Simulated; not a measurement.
Sc: collinear spin orders tried at one geometry (relaxed with r²SCAN+D4), each a single point on a coarse k-mesh and not all checked for lower states; arrows give the direction of each atom's spin.

A (↑ ↓):
```yaml
crystal:
  lattice:
    - [3.14215, 0.00000, 0.00000]
    - [0.00000, 5.44236, 0.00000]
    - [0.00000, 0.00000, 26.00000]
  atoms:
    - { symbol: Sc, position: [0.00000, 0.00000, 0.50000] }
    - { symbol: Sc, position: [0.50000, 0.50000, 0.50000] }
```

B (↑):
```yaml
crystal:
  lattice:
    - [3.14215, 0.00000, 0.00000]
    - [-1.57108, 2.72118, 0.00000]
    - [0.00000, 0.00000, 26.00000]
  atoms:
    - { symbol: Sc, position: [0.00000, 0.00000, 0.50000] }
```

Question: Rank these by energy (lowest first), as plane-wave PAW r²SCAN+D4 gives it.

Answer: B (0 meV/atom), A (152 meV/atom)

Space group P6/mmm (flat triangular-type). The layer was typed in or built on a layer type; whether it exists free-standing was not checked. It is flat by the symmetry kept. Symmetry was held in the r²SCAN+D4 relaxation; its stability against distortions is not shown here. The runs shown start from the spins given; the last run of the workflow is ferromagnetic, chosen from 2 collinear starts compared on coarse meshes (ties went to the first, and starts can fall back to one state), not a proven ground state. The pairwise dispersion correction was not fitted to metals.

Potentials: the later of the program's two PAW sets.
